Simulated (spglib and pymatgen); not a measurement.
```yaml
crystal:
  lattice:
    - [2.16344, -6.10764, 0.00000]
    - [2.16344, 6.10764, 0.00000]
    - [0.00000, 0.00000, 4.43370]
  atoms:
    - { symbol: In, position: [0.39030, 0.60970, 0.75000] }
    - { symbol: In, position: [0.60970, 0.39030, 0.25000] }
    - { symbol: Cl, position: [0.84043, 0.15957, 0.25000] }
    - { symbol: Cl, position: [0.15957, 0.84043, 0.75000] }
```

Q: Reduce this cell to its standard setting and name the space group.

A: Orthorhombic, point group mmm, Pearson symbol oS8; the primitive cell holds 4 atoms. Sites, in one of the equivalent choices of origin:

Space group Cmcm (No. 63); a = 4.3269 Å, b = 12.2153 Å, c = 4.4337 Å, α = β = γ = 90.00°

```json
[
 {"atom": "In", "site": "4c", "symmetry": "m2m", "x": "0.0000", "y": "0.3903", "z": "0.2500"},
 {"atom": "Cl", "site": "4c", "symmetry": "m2m", "x": "0.0000", "y": "0.1596", "z": "0.2500"}
]
```

Coordinates from mp-571555 of the Materials Project (computed, not measured). Worked out with spglib and pymatgen to 0.01 Å.
